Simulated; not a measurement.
A scan (energy against volume; even scaling of the relaxed cell, symmetry kept) gave these values. Calculation: PBEsol (plane waves to 420 eV, PAW, scalar-relativistic).

- Bulk modulus B₀ (third-order Birch-Murnaghan fit): 129 GPa
- Pressure derivative B₀′ (fit): 3.5
- Equilibrium volume of the fit: 18.10 Å³/atom

Q: Of these crystals, all scanned alike, which one is it?
(A) LaN (rock salt)
(B) Hf₃N₄ (space group Fd-3m)
(C) PbS (rock salt)
(D) Os (fcc, Cu type)

A: A, LaN (rock salt). The others have, for the bulk modulus: Hf3N4 227 GPa, Os 423 GPa, PbS 59.8 GPa

All were relaxed with their symmetry unable to fall. At this level the bands of LaN touch or barely overlap. Hf3N4 is run without spin polarisation. LaN is run without spin polarisation. Os is run without spin polarisation. Spin-orbit coupling is left out. The relaxation of LaN began in P3_121 and ended in this group. The relaxation of PbS began in Pnma and ended in this group. Bulk Os is hcp at ambient conditions (space group No. 194), not fcc as run here. This structure of Hf3N4 comes from the Materials Project and wasn't matched to a measured cell, so whether it has been observed is unchecked; the measured ambient cells at hand have space group No. 220.

(A scan under strain: stresses follow from slopes of the energy per volume, elastic moduli from its curvatures.)
